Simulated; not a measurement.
Start of a relaxation of Ba₂Tl₃C:

```xyz
6
Lattice="4.2865 0.0000 0.0000 1.8760 6.8134 0.0000 0.9538 2.4272 7.6613" Properties=species:S:1:pos:R:3 pbc="T T T"
Ba    5.8566    6.7737    5.3695
Ba    1.2596    2.4668    2.2918
Tl    4.2419    2.2513    6.6282
Tl    2.8744    6.9893    1.0332
Tl    3.0813    3.4067    0.0000
C     0.9380    3.4067    0.0000
```

Method: DFT PBE, scalar-relativistic, plane waves, PAW. Cutoff 420 eV, Gaussian smearing, Γ-centred meshes. Cell and atoms relax first on a coarse mesh, the cell is then made exact in the group found at 0.06 to 0.08 Å, and last on a converged mesh; the steps can't lower the symmetry of their start. No spin polarisation.

A guess keeps its type if space group and coordination stay and the shape of the cell changes little (axis ratios within about 15 %, angles within 6°); the volume may change.

Task: Does it keep its structure type, or change into something else?

Result: It doesn't keep its type. The symmetry goes from P-1 (No. 2) to Immm (No. 71). The volume per atom shrinks by 13.5 %, from 37.3 to 32.3 Å³. The shortest distance goes from 2.14 Å (Tl–C) to 2.31 Å (Tl–C). Counting neighbours within 15 % of an atom's shortest distance, the start has Ba 2, C 2, Tl 2 and the end Ba 2, C 2, Tl 2/9. In detail, at the end Ba has 2 C at 2.87 Å, 9 Tl at 3.68–3.93 Å, 3 Ba at 4.05–4.07 Å and 2 Ba at 4.61 Å; around Tl on a site of symmetry mm2 lie 4 Tl at 3.45 Å and 5 Ba at 3.87–3.93 Å; C has 2 Tl at 2.31 Å and 4 Ba at 2.87 Å; 1 more site not described.

```cif
data_structure
_symmetry_space_group_name_H-M 'Immm'
_symmetry_Int_Tables_number 71
_cell_length_a 4.0532
_cell_length_b 4.6149
_cell_length_c 20.6904
_cell_angle_alpha 90.000
_cell_angle_beta 90.000
_cell_angle_gamma 90.000
_cell_volume 387.01
loop_
_atom_site_label
_atom_site_type_symbol
_atom_site_symmetry_multiplicity
_atom_site_Wyckoff_symbol
_atom_site_fract_x
_atom_site_fract_y
_atom_site_fract_z
_atom_site_occupancy
Ba1 Ba 4 j 0.50000 0.00000 0.90167 1
Tl1 Tl 4 j 0.50000 0.00000 0.71185 1
Tl2 Tl 2 d 0.00000 0.50000 0.00000 1
C1 C 2 a 0.00000 0.00000 0.00000 1
```

The last run used an 8×8×8 mesh for its 6-atom cell and Gaussian smearing of 0.10 eV. These runs have no spin–orbit coupling, which can matter for Tl. The cell is a metal run without spin; a magnetic state may lie lower. Symmetry constrained the relaxation, so the result can be a saddle point.

In counts of neighbours, a slash parts the counts of unlike sites.

Timing: 3 of the runs behind this (inputs of 6 atoms; 1 unconverged or failed) lasted 2.7 to 10 min of wall time each, on one thread of Arm Neoverse V1. Launch command: `dft run input.yaml --threads 1 --pin off --max-ram 2560MiB --backend cpu --events-out ev --progress --plain --runs-dir out`. The hosts were shared, so the times are rough. The program was a development build.
